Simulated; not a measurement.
**Coordination and ¹²¹Sb quadrupole coupling in Sb2Se3**

Cell: an entry of the Crystallography Open Database (COD; perhaps a calculated or model structure) whose atoms were relaxed with PBE, the cell held.

Space group Pnma (No. 62); a = 11.7940, b = 3.9860, c = 11.6480 Å.

| site | Wyckoff | site symmetry | x | y | z |
| --- | --- | --- | --- | --- | --- |
| Sb1 | 4c | .m. | 0.5255 | 0.2500 | 0.1722 |
| Sb5 | 4c | .m. | 0.6483 | 0.7500 | 0.4613 |
| Se9 | 4c | .m. | 0.6280 | 0.7500 | 0.0538 |
| Se13 | 4c | .m. | 0.7141 | 0.2500 | 0.3053 |
| Se17 | 4c | .m. | 0.4445 | 0.7500 | 0.3698 |

One atom of each set is listed.

Computed with an electronic-structure code: DFT, PBEsol, plane waves and PAW, scalar-relativistic, 420 eV cutoff, Γ-centred 3×7×3 k-points, Fermi–Dirac smearing 0.02 eV.

Q(¹²¹Sb) = -543.0 mb.

Question: Rank these Sb sites by |C_Q|, smallest first.
A. Sb5: 3 Se at 2.63–2.81 Å; also 4 Se at 3.01–3.48 Å
B. Sb1: 3 Se at 2.71 Å; also 3 Se at 3.19 Å

Answer: B (137 MHz, η = 0.47), A (178 MHz, η = 0.01).

At Sb1 V_zz stands upright on the plane through its three neighbours (within 11°). Like point charges on the first shell alone (each adding as 1/d³) would put Sb1 above Sb5: the covalent part of each bond and the atoms beyond the first shell count as well.

Without spin–orbit coupling (the program notes it for Sb) the gradients can shift by some per cent, and by up to a factor of two, as the program warns.

Run time: the run behind this (20 atoms in its input) needed 2.1 min on 2 threads of Intel Xeon at 2.5 GHz (Skylake/Cascade Lake), with a peak memory of 2 GiB. Command: `dft run input.yaml --threads 2 --pin off --max-ram 5120MiB --backend cpu --events-out ev --progress --plain --runs-dir out`. The host was shared, and the program was a development build.
